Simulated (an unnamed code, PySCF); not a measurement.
Data sheet of H2Cl2Si (SMILES Cl[SiH2]Cl)

**Molecular properties.** Dipole moment: 1.30 D (CAM-B3LYP/def2-TZVPD, PySCF) [1]. Dipole moment: 1.15 D (PBE/def2-TZVPD, PySCF) [1]. Dipole moment: 1.24 D (PBE0/def2-TZVPD, PySCF) [1]. Highest occupied level: -10.53 eV (CAM-B3LYP/def2-TZVPD, PySCF) [1]. Highest occupied level: -7.79 eV (PBE/def2-TZVPD, PySCF) [1]. Highest occupied level: -9.15 eV (PBE0/def2-TZVPD, PySCF) [1]. Mean static polarisability: 53.9 bohr³ (CAM-B3LYP/def2-TZVPD, PySCF) [1]. Mean static polarisability: 56.4 bohr³ (PBE/def2-TZVPD, PySCF) [1]. Mean static polarisability: 54.1 bohr³ (PBE0/def2-TZVPD, PySCF) [1]. Orbital gap: 11.05 eV (CAM-B3LYP/def2-TZVPD, PySCF) [1]. Orbital gap: 6.58 eV (PBE/def2-TZVPD, PySCF) [1]. Orbital gap: 8.81 eV (PBE0/def2-TZVPD, PySCF) [1]. Atomisation energy: 357.3 kcal/mol (CCSD(T)/CBS(cc-pV(Q+d)Z,cc-pV(5+d)Z) + [CCSDT(Q) - CCSD(T)]/cc-pV(D+d)Z + core + X2C, the unnamed code) [2].

[1] gas phase, geometry B3LYP-D3(BJ)/def2-TZVP. [2] electronic, to ground-state atoms. No spin-orbit coupling.

Levels differ between rows, so values are not all on one footing.
